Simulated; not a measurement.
MoW (CsCl type), relaxed with PBE (plane waves, PAW): a = b = c = 3.1723 Å, α = β = γ = 90.00°.

* **ΔH_f (eV/atom)**: -0.01
* **B₀ by P(V) fit (GPa)**: 280

The same phase is relaxed and computed with PBEsol in the same code. What are the cell and these values now?

a = 3.1420 Å, b = 3.1420 Å, c = 3.1420 Å, α = 90.00°, β = 90.00°, γ = 90.00°.

ΔH_f (eV/atom): -0.01
B₀ by P(V) fit (GPa): 300

Typed or built starts, not in the databases checked: MoW, CsCl type. All cells were relaxed under the symmetry of their starts (and spin orders); stability against distortions was not tested throughout. Named crystals with no word on spin ran without spin polarisation. Scalar-relativistic: spin–orbit coupling is off unless named, which matters more the heavier the elements.

Potentials: the earlier of the program's two PAW sets. The files were generated under PBE; for other functionals the program regenerates the frozen cores, and for LDA and PBEsol the local potential too.

The program is a plane-wave DFT code.

Formation energies count from the lowest solids of the elements computed at the same level, not from gases.
